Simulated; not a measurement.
The relaxed structure here is a generated cell of Ru: the first start was made by placing the elements on the sites of a structure type, and the end was not matched to a known phase here, so it may be hypothetical. Known forms of Ru include space group No. 194.

A relaxed structure of Ru. The numbers are results of PBE (plane waves to 420 eV, PAW, scalar-relativistic), not measurements.

```cif
data_Ru
_chemical_formula_sum 'Ru1'
_space_group_name_H-M_alt 'P 1'
_space_group_IT_number 1
_cell_length_a 2.64412
_cell_length_b 2.64412
_cell_length_c 2.64412
_cell_angle_alpha 109.471
_cell_angle_beta 109.471
_cell_angle_gamma 109.471
loop_
_space_group_symop_operation_xyz
  'x, y, z'
loop_
_atom_site_label
_atom_site_type_symbol
_atom_site_fract_x
_atom_site_fract_y
_atom_site_fract_z
_atom_site_occupancy
Ru1 Ru 0.00000 0.00000 0.00000 1
```

Q: Find the space group and the Wyckoff positions (tolerance 0.01 Å).

A: Space group Im-3m (No. 229); a = 3.0532 Å, b = 3.0532 Å, c = 3.0532 Å, α = 90.00°, β = 90.00°, γ = 90.00°

```tsv
atom	site	symmetry	x	y	z
Ru	2a	m-3m	0.0000	0.0000	0.0000
```

This is the bcc (W type).

Q: Give the shortest distances between elements (the closest pairs, up to four, under 3.6 Å).

A: Ru–Ru 2.64 Å.

```yaml
volume_per_atom: 14.23 Å³
density: 11.79 g/cm³
band_gap: zero (metallic)
Density of states at the Fermi level: about 2.0 states/eV/atom (0.05 eV Fermi–Dirac broadening, 21×21×21 k-mesh)
```

The calculation was run without spin polarisation, so it does not test for magnetism.

The run could not lower the symmetry of its start; a shaken copy of this end point relaxes with PBE to P6₃/mmc (No. 194), 0.63 eV/atom lower.
